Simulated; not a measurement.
LiTaO3 in space group R3c (No. 161; Li on 6a, Ta on 6a, O on 18b) at seven volumes, r²SCAN (plane waves, PAW), shape and atoms relaxed at each. One row is withheld.

| V (Å³/atom) | P (GPa) | gap on the k-mesh (eV) |
|---|---|---|
| 9.559 | 15.48 | 4.70 |
| 9.874 | 9.50 | 4.60 |
| 10.189 | ? | ? |
| 10.504 | 0.00 | 4.36 |
| 10.819 | -3.63 | 4.27 |
| 11.134 | -6.50 | 4.22 |
| 11.450 | -8.53 | 4.18 |

Fit the shown pressures and predict the withheld one.

P = (3/2)B₀(x^(7/2) − x^(5/2))[1 + (3/4)(B′ − 4)(x − 1)] with x = (V₀/V)^(2/3). Least squares on the six rows gives V₀ = 10.500 Å³/atom, B₀ = 128 GPa, B′ = 5.58. At V = 10.189, x = 1.0202 and P = 4.19 GPa. The run itself gave 4.37 GPa.

Do the same for the gap.

A parabola in y = ln(V/V₀) gives E_g = 4.36 + (-2.9)y + (9)y² eV; at y = -0.0301 that is 4.46 eV. The run gave 4.47 eV.

The cell was relaxed with r²SCAN under the symmetry of its start; of distortions, only those at the zone centre were tested. The run is not spin-polarised. Spin–orbit coupling is left out wherever it is not named.

Potentials: the earlier of the program's two PAW sets. The files were generated under PBE; for other functionals the program regenerates the frozen cores, and for LDA and PBEsol the local potential too.
